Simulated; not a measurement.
**Structures of B$_{2}$Pd: which is lowest?**

Plane-wave DFT with scalar-relativistic PAW potentials, cutoff 420 eV, Γ-centred meshes chosen by cell and gap, Gaussian smearing with energies taken to zero width. Every cell was relaxed (cell and atoms) in a run of its own, within the symmetry of its start. Functional: PBEsol.

Relaxed structures (starts from databases or built by putting these elements on another compound's sites):
A. P6/mmm, 3 atoms in the computed cell, a = 3.031 Å, c = 3.492 Å; sites (symmetry × multiplicity) Pd 6/mmm × 1, B -6m2 × 2; start: built
B. Fm-3m, 3 atoms in the computed cell, a = 5.002 Å; sites (symmetry × multiplicity) B -43m × 8, Pd m-3m × 4; start: built

Task: Rank them by energy. Could pressure change the order?

Result:
```tsv
structure	group	E − E(lowest) (meV/atom)	V (Å³/atom)	gap on mesh (eV)
A	P6/mmm	0.0	9.26	0.00
B	Fm-3m	459	10.43	0.00
```

A is lowest, 459 meV/atom under B. The lowest is also the densest of these, so pressure wouldn't bring one of the others in at first order. Other structures may lie lower than all of these, and vibrations aren't counted.

Of two timed runs behind this (PBEsol cell relaxation; inputs of 3 atoms), the shorter needed 9.2 s of wall time and the longer 41 s, on one thread of Arm Neoverse V1. The hosts were shared with other jobs. The program was a development build.
